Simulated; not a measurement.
Data:

Ge₂Sb₂Te₅:
```
CELL_PARAMETERS angstrom
      6.83690     3.04958     0.00000
     -6.83690     3.04958     0.00000
     -6.69043     0.00000     6.97168
ATOMIC_POSITIONS crystal
  Ge 0.51093 0.48907 0.02428
  Ge 0.92345 0.07655 0.64014
  Sb 0.32243 0.67757 0.21440
  Sb 0.69063 0.30937 0.79939
  Te 0.19025 0.80975 0.78362
  Te 0.59643 0.40357 0.38249
  Te 0.99025 0.00975 0.98277
  Te 0.39458 0.60542 0.58967
  Te 0.78085 0.21915 0.18305
```

This is the PBE-relaxed structure.

### Question
All from PBE in a plane-wave PAW code, unless another level is named. Estimate the electronic character.

### Answer
no gap, with almost no states at the Fermi level (zero-gap or semimetallic).

### Question
Give the formation energy from the elements (no fitted shifts).

### Answer
-0.067 eV/atom.

Space group Cm. The workflow started from a Materials Project entry (that database holds measured and hypothetical structures alike); the Crystallography Open Database copy checked does not list it. It is not the phase usual at ambient conditions (space group No. 164). The cell was relaxed with PBE under the symmetry of its start; whether a distortion lowers the energy is not shown. The references are the lowest solids computed at this level, not always the standard phases. Scalar-relativistic: spin–orbit coupling is off unless named, which matters more the heavier the elements.

Potentials: the later of the program's two PAW sets.
